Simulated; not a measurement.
VBiO4:
Space group I4₁/a, origin choice 1 (No. 88); a = b = 5.0630 Å, c = 11.4306 Å, α = β = γ = 90.00°

| atom | site | symmetry | x | y | z |
|---|---|---|---|---|---|
| V | 4b | -4.. | 0.0000 | 0.0000 | 0.5000 |
| Bi | 4a | -4.. | 0.0000 | 0.0000 | 0.0000 |
| O | 16f | 1 | 0.2507 | 0.3592 | 0.0798 |
(The calculation used a cell of 12 atoms; values per cell refer to that cell.)

Relaxed at zero pressure with plane-wave PAW LDA.

Q: The volume is raised by 3 % and shape and atoms relax at that volume. What pressure results, and how do the axes share the change?

A: -4.1 GPa; a 0.8 %, b 0.8 %, c 1.3 %; the energy rises by 5 meV/atom.

Q: The gap sampled on the k-mesh is 2.05 eV before. And after?

A: 2.15 eV.

Q: Give the new structure.

A: 
Space group I4₁/a, origin choice 1 (No. 88); a = b = 5.1058 Å, c = 11.5768 Å, α = β = γ = 90.00°

```
atom  site  symmetry       x       y       z
----  ----  --------  ------  ------  ------
V       4b      -4..  0.0000  0.0000  0.5000
Bi      4a      -4..  0.0000  0.0000  0.0000
O      16f         1  0.2508  0.3612  0.0788
```

The phase is kept; no other phase was compared at this pressure.

Space group I4_1/a. The LDA relaxation kept the symmetry of its start; of distortions, only those at the zone centre were tested. No spin polarisation was allowed. No Hubbard U is applied. Spin–orbit coupling is left out wherever it is not named.

Potentials: the later of the program's two PAW sets.
